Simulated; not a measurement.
Question: HfO2 in space group Pbca (No. 61; Hf on 8c, O on 8c, O on 8c) is relaxed with PBEsol (plane waves, PAW). What lattice parameters of the conventional cell result?

Answer: a = 5.046 Å, b = 9.981 Å, c = 5.218 Å.

Question: Give the free coordinates with the occupied sites.

Answer: In one choice of origin and axes:

```tsv
atom	site	symmetry	x	y	z
Hf	8c	1	0.2542	0.1153	0.0357
O	8c	1	0.4975	0.4768	0.2384
O	8c	1	0.1277	0.2097	0.3750
```

Question: Is it a metal or does it have a gap at this level?

Answer: A gap of 4.23 eV, indirect.

The workflow started from a Materials Project entry (that database holds measured and hypothetical structures alike); the Crystallography Open Database files this formula in space group No. 61, but the cells were not matched. It is not the phase usual at ambient conditions (space group No. 14, 29). Symmetry was held in the PBEsol relaxation; whether a distortion lowers the energy is not shown. The run is not spin-polarised. Scalar-relativistic: spin–orbit coupling is off unless named, which matters more the heavier the elements.

Potentials: the later of the program's two PAW sets.
